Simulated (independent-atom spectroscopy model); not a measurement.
**X-ray reflectivity of Pt / InSb / Nb / SnO₂ / Si**

Calculated: specular X-ray reflectivity by Parratt recursion with Névot-Croce roughness and Henke factors; no beam divergence or background; θ is the grazing angle of incidence, not 2θ. Photon energy 6930.3 eV; layers from the top.

```
layer  density (g/cm³)  thickness (nm)  roughness of its top (nm)
   Pt            20.78            10.7                       0.39
 InSb             5.57             5.4                       0.95
   Nb             7.33            19.2                       0.52
 SnO₂             6.13            33.9                       0.62
   Si             2.33       substrate                       0.44
```

| θ (°) | log₁₀ R |
| --- | --- |
| 0.07 | -0.01 |
| 0.09 | -0.01 |
| 0.11 | -0.02 |
| 0.13 | -0.02 |
| 0.15 | -0.02 |
| 0.17 | -0.03 |
| 0.19 | -0.03 |
| 0.21 | -0.04 |
| 0.23 | -0.04 |
| 0.25 | -0.04 |
| 0.27 | -0.05 |
| 0.29 | -0.05 |
| 0.31 | -0.06 |
| 0.33 | -0.06 |
| 0.35 | -0.07 |
| 0.37 | -0.07 |
| 0.39 | -0.08 |
| 0.41 | -0.08 |
| 0.43 | -0.09 |
| 0.45 | -0.10 |
| 0.47 | -0.11 |
| 0.49 | -0.12 |
| 0.51 | -0.13 |
| 0.53 | -0.14 |
| 0.55 | -0.16 |
| 0.57 | -0.18 |
| 0.59 | -0.20 |
| 0.61 | -0.22 |
| 0.63 | -0.26 |
| 0.65 | -0.30 |
| 0.67 | -0.36 |
| 0.69 | -0.44 |
| 0.71 | -0.53 |
| 0.73 | -0.66 |
| 0.75 | -0.85 |
| 0.77 | -1.04 |
| 0.79 | -1.24 |
| 0.81 | -1.44 |
| 0.83 | -1.45 |
| 0.85 | -1.46 |
| 0.87 | -1.49 |
| 0.89 | -1.40 |
| 0.91 | -1.37 |
| 0.93 | -1.40 |
| 0.95 | -1.39 |
| 0.97 | -1.42 |
| 0.99 | -1.53 |
| 1.01 | -1.61 |
| 1.03 | -1.62 |
| 1.05 | -1.72 |
| 1.07 | -1.85 |
| 1.09 | -1.90 |
| 1.11 | -2.01 |
| 1.13 | -2.26 |
| 1.15 | -2.32 |
| 1.17 | -2.30 |
| 1.19 | -2.44 |
| 1.21 | -2.46 |
| 1.23 | -2.35 |
| 1.25 | -2.40 |

The reflectivity stays below one half from 0.65° on. Away from its ends the grid shows 2 minima deeper than 0.02 in log₁₀ R, and log₁₀ R is -2.4 at 1.25°. Above the critical angle this step would barely resolve the fastest fringes.
